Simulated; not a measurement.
# Formation energy of AcS in the antiNiAs structure

Method: PBEsol, scalar-relativistic; no spin polarisation; PAW, 600 eV, Γ-centred 8×8×4 mesh, 0.05 eV Gaussian smearing; PAW files: the program's generated set soft_2.

The start was a prototype's sites filled with these elements, not a measured cell.

The structure is hexagonal, space group P6_3/mmc (No. 194). The conventional cell has a = 4.205 Å, b = 4.205 Å, c = 7.200 Å, α = 90.00°, β = 90.00°, γ = 120.00°. Around Ac (site symmetry -6m2) lie 6 S at 3.02 Å. S (site symmetry -3m) is surrounded by 6 Ac at 3.02 Å. (Neighbours are counted to 15 % beyond the shortest distance.)

The elements were computed in their standard states with the same datasets, cutoff and functional (metals past bismuth relaxed, though not below 94.5 % of their measured volumes, the rest of the way estimated from pressure and bulk modulus). Absolute energies hang on the potentials; compare differences alone.

Energy of the relaxed cell (4 atoms, smearing extrapolated to zero): -33494.681 eV. Elements, in eV/atom: Ac -15858.377, S -884.892.

What is the formation energy?

[-33494.681 − (2 × -15858.377 + 2 × -884.892)] / 4 = -2.04 eV/atom, or -196 kJ per mole of atoms.

The value is for 0 K, without zero-point energy. Uncorrected semilocal values for oxides, chalcogenides and halides often miss by tenths of an eV an atom. A negative value shows stability against the elements alone, not against other compounds or structures.

A formal count (Ac³⁺, S²⁻) leaves 1 electron a formula unit beyond the anions' closed shells. It goes into the bands above the anion p states, which fits the metal found.

For elements this heavy, spin–orbit coupling would shift levels and gaps; it isn't included here.

Wall times with 4 atoms in the input, where recorded: PBEsol fixed-volume relaxation (4 runs), 5.1 to 7.3 s each; PBEsol single point, 9.7 s. They ran on 4 threads (processor not recorded). Each time covers all that its run computed. The program was a development build.
